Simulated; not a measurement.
A generator proposed this cell of ErIrO3.

```
Er Ir O
1.0
     3.86300    0.00000    0.00000
     0.00000    3.86300    0.00000
     0.00000    0.00000    3.86300
Er Ir O
1 1 3
Direct
  0.00000 0.00000 0.00000
  0.50000 0.50000 0.50000
  0.50000 0.50000 0.00000
  0.00000 0.50000 0.50000
  0.50000 0.00000 0.50000
```

Computed with DFT PBE, scalar-relativistic, plane waves, PAW, and for the lanthanide a 4f-in-core norm-conserving potential. Settings: cutoff 770 eV, Γ-centred mesh 4×4×4 on the computed 5-atom cell, Gaussian smearing of 0.10 eV; collinear spin from starting moments 0.0 1.0 0.0 0.0 0.0 μB.

Energies over the elements count from the elements' standard structures at the same level (O₂ as a molecule), with no fitted energy shifts.

**Question.** What does a single point on this coarse mesh give?

**Answer.** The pressure is 16.3 GPa (it wants to expand), the largest force is 0.00 eV/Å (symmetry fixes the atoms), and the energy is −1.30 eV/atom against the elements. The shortest distance is 1.93 Å.

**Question.** How much does it gain on relaxing, and where does it end?

**Answer.** Relaxing gains under 0.1 eV/atom (the start's value is from the coarse mesh, so the gain is rough) in 6 ionic steps and ends at −1.34 eV/atom on the finer mesh. The symmetry stays Pm-3m (No. 221). The end has the cubic perovskite type. The volume per atom grows by 7.3 %, from 11.5 to 12.4 Å³. The shortest distance goes from 1.93 Å (Ir–O) to 1.98 Å (Ir–O). Conventional cell: a = 3.955 Å. Er has 12 O at 2.80 Å and 8 Ir at 3.43 Å; Ir has 6 O at 1.98 Å and 8 Er at 3.43 Å; O has 2 Ir at 1.98 Å, 4 Er at 2.80 Å and 8 O at 2.80 Å.

The last run used a 10×10×10 mesh for its 5-atom cell and Gaussian smearing of 0.10 eV. These runs have no spin–orbit coupling, which can matter for Ir. Trial moments died out on the coarse mesh, so the last step has no spin; another magnetic start might hold. The relaxation can't lower the symmetry of the start. A structure relaxed within its symmetry needn't be a true minimum. Another cell of ErIrO3 relaxed alike, in P4mm, lies 208 meV/atom lower, so this cell isn't the stable form at this level.

The lanthanide is trivalent by construction, without f bands, f moments or other valences. The reference runs of the other elements, and any phases without the lanthanide, used 420 eV, which shifts energies against them by under 10 meV/atom. The lanthanide's reference is the lowest of its hcp, dhcp and fcc cells.

Wall times with 5 atoms in the input, where recorded: PBE single point, 13 s; PBE cell relaxation (3 runs), 25 s to 6.3 min each. They ran on one thread of Arm Neoverse V1. Launch command: `dft run input.yaml --threads 1 --pin off --max-ram 2560MiB --backend cpu --events-out ev --progress --plain --runs-dir out`. Each time covers all that its run computed. The hosts were shared, and the program was a development build.
